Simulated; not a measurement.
Data:

Li3NdAs2:
```
Li3NdAs2
1.0
    4.29579     0.00000     0.00000
   -2.14789     3.72026     0.00000
    0.00000     0.00000     6.94031
Li Nd As
3 1 2
Cartesian
  0.00000   0.00000   3.47016
  2.14789   1.24009   2.48645
  0.00000   2.48017   4.45387
  0.00000   0.00000   0.00000
  0.00000   2.48017   1.77799
  2.14789   1.24009   5.16232
```
The run started spin-polarised and ended ferromagnetic.

This is the r²SCAN-relaxed structure.

Question: All from the unnamed program at the r²SCAN level (PAW), unless another level is named. Give the band gap.

Answer: 0.60 eV (indirect).

Question: What about the smallest direct gap on the standard path?

Answer: 0.91 eV.

Question: Predict the valence-band maximum.

Answer: at Γ.

Space group P-3m1. The first step of the workflow began from a Materials Project structure, measured or hypothetical; the Crystallography Open Database copy checked does not list it. Its standing as an ambient phase is unchecked. The cell was relaxed with r²SCAN under the symmetry of its start; whether a distortion lowers the energy is not shown. The final state is ferromagnetic, the only order run, not a proven ground state. The cell computed holds one magnetic atom, so no antiferromagnetic order was within reach. Caveat: open 4f shells can settle in a state that is not the lowest. Other orbital occupations within this spin state were not tried. No Hubbard U is applied. Scalar-relativistic: spin–orbit coupling is off unless named, which matters more the heavier the elements.

Potentials: the later of the program's two PAW sets.
